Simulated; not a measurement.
Frozen-phonon scan for hypothetical Bi2Te3 (space group P-3m1)

hypothetical Bi$_{2}$Te$_{3}$ (space group P-3m1)

```
CELL_PARAMETERS angstrom
      8.70380     0.00000     0.00000
     -2.17595     3.76886     0.00000
      0.00000     0.00000    10.56989
ATOMIC_POSITIONS crystal
  Bi 0.16667 0.66667 0.19177
  Bi 0.66667 0.66667 0.19177
  Bi 0.33333 0.33333 0.80823
  Bi 0.83333 0.33333 0.80823
  Te 0.00000 0.00000 0.00000
  Te 0.50000 0.00000 0.00000
  Te 0.16667 0.66667 0.64464
  Te 0.66667 0.66667 0.64464
  Te 0.33333 0.33333 0.35536
  Te 0.83333 0.33333 0.35536
```

The atoms are displaced by Q × the pattern below (from a DFPT mode at M = (0.5, 0.0, 0.0), largest move 1; Q in Å), at fixed cell. (q is in reciprocal vectors of the primitive cell; the cell shown is doubled to hold the pattern.)

| atom | x | y | z |
|---|---|---|---|
| Bi1 | -0.005 | -0.003 | -1.000 |
| Bi2 | 0.005 | 0.003 | 1.000 |
| Bi3 | 0.005 | 0.003 | 1.000 |
| Bi4 | -0.005 | -0.003 | -1.000 |
| Te5 | -0.517 | -0.299 | -0.351 |
| Te6 | 0.517 | 0.299 | 0.351 |
| Te7 | 0.525 | 0.303 | 0.349 |
| Te8 | -0.525 | -0.303 | -0.349 |
| Te9 | -0.525 | -0.303 | -0.349 |
| Te10 | 0.525 | 0.303 | 0.349 |

Method: PBEsol (plane waves to 420 eV, PAW, scalar-relativistic). k mesh 9×9×3 (Γ-centred), Fermi-Dirac smearing 0.05 eV. Energies are smeared free energies. Bi2Te3 was placed on the given prototype; in this space group it isn't among the measured cells at hand, so it is a hypothetical phase, unless it forms under other conditions; the measured ambient cells at hand have space group No. 166. Bi2Te3 was relaxed with its symmetry unable to fall. Spin-orbit coupling is left out, though Bi and Te are heavy. ΔE is measured from the undisplaced structure.

```json
[
 {"Q (Å)": "-0.100", "ΔE (eV/cell)": "0.0214", "−dE/dQ from forces (eV/Å)": "0.434"},
 {"Q (Å)": "-0.083", "ΔE (eV/cell)": "0.0148", "−dE/dQ from forces (eV/Å)": "0.359"},
 {"Q (Å)": "-0.067", "ΔE (eV/cell)": "0.0095", "−dE/dQ from forces (eV/Å)": "0.285"},
 {"Q (Å)": "-0.050", "ΔE (eV/cell)": "0.0053", "−dE/dQ from forces (eV/Å)": "0.213"},
 {"Q (Å)": "-0.033", "ΔE (eV/cell)": "0.0024", "−dE/dQ from forces (eV/Å)": "0.141"},
 {"Q (Å)": "-0.017", "ΔE (eV/cell)": "0.0006", "−dE/dQ from forces (eV/Å)": "0.071"},
 {"Q (Å)": "0.000", "ΔE (eV/cell)": "0.0000", "−dE/dQ from forces (eV/Å)": "0.000"},
 {"Q (Å)": "0.017", "ΔE (eV/cell)": "0.0006", "−dE/dQ from forces (eV/Å)": "-0.071"},
 {"Q (Å)": "0.033", "ΔE (eV/cell)": "0.0024", "−dE/dQ from forces (eV/Å)": "-0.141"},
 {"Q (Å)": "0.050", "ΔE (eV/cell)": "0.0053", "−dE/dQ from forces (eV/Å)": "-0.213"},
 {"Q (Å)": "0.067", "ΔE (eV/cell)": "0.0095", "−dE/dQ from forces (eV/Å)": "-0.285"},
 {"Q (Å)": "0.083", "ΔE (eV/cell)": "0.0148", "−dE/dQ from forces (eV/Å)": "-0.359"},
 {"Q (Å)": "0.100", "ΔE (eV/cell)": "0.0214", "−dE/dQ from forces (eV/Å)": "-0.434"}
]
```

Summary:

The energy at Q = 0.100 Å comes out as 21.4 meV/cell. Space group of the distorted cell: P2_1/m (No. 11), lowered from P-3m1. Symmetry of the curve: even: the same for both signs. Shape of the curve: a single well with its minimum at or next to zero displacement. Harmonic wavenumber from the curvature (finite differences): 31 cm⁻¹. Wavenumber by perturbation theory (DFPT, on another k mesh): 31 cm⁻¹.

(For displaced atoms, the force is minus the slope of the energy, and its curvature is a force constant, which sets phonon frequencies.)
